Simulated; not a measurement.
The runs began from a structure in Materials Project; this end point is another cell, not compared with measured phases.

The end point of a relaxation of ZrRh. Method: PBEsol (plane waves to 420 eV, PAW, scalar-relativistic).

```
CELL_PARAMETERS angstrom
      4.65604     0.00000     0.00000
      0.00000     1.64897     9.38720
      0.00000    -1.64897     9.38720
ATOMIC_POSITIONS crystal
  Zr 0.00000 0.55216 0.55216
  Zr 0.50000 0.43484 0.43484
  Rh 0.50000 0.69113 0.69113
  Zr 0.00000 0.30129 0.30129
  Rh 0.00000 0.93548 0.93548
  Zr 0.50000 0.08833 0.08833
  Rh 0.50000 0.83099 0.83099
  Rh 0.00000 0.16578 0.16578
```

Problem. Find the space group and the Wyckoff positions (tolerance 0.01 Å).

Solution. Space group Amm2 (No. 38); a = 4.656 Å, b = 3.298 Å, c = 18.774 Å, α = 90.00°, β = 90.00°, γ = 90.00°

```csv
atom,site,symmetry,x,y,z
Zr,2a,mm2,0.0000,0.0000,0.4478
Zr,2b,mm2,0.5000,0.5000,0.0652
Rh,2b,mm2,0.5000,0.5000,0.8089
Zr,2a,mm2,0.0000,0.0000,0.6987
Rh,2a,mm2,0.0000,0.0000,0.0645
Zr,2b,mm2,0.5000,0.5000,0.4117
Rh,2b,mm2,0.5000,0.5000,0.6690
Rh,2a,mm2,0.0000,0.0000,0.8342
```

Problem. Give the shortest distances between elements (the closest pairs, up to four, under 3.6 Å).

Solution. Rh–Zr 2.54 Å; Rh–Rh 2.63 Å; Zr–Zr 2.93 Å.

* **Volume per atom**: 18.02 Å³
* **Band gap**: no gap (metallic)
* **Density of states at the Fermi level**: about 1.0 states/eV/atom (0.05 eV Fermi–Dirac broadening, 10×14×14 k-mesh)

No spin polarisation in the result.

The run could not lose the symmetry of its start.

It was reached from a disturbed copy of a Cmcm (No. 63) cell, against which it lies +0.42 eV/atom.
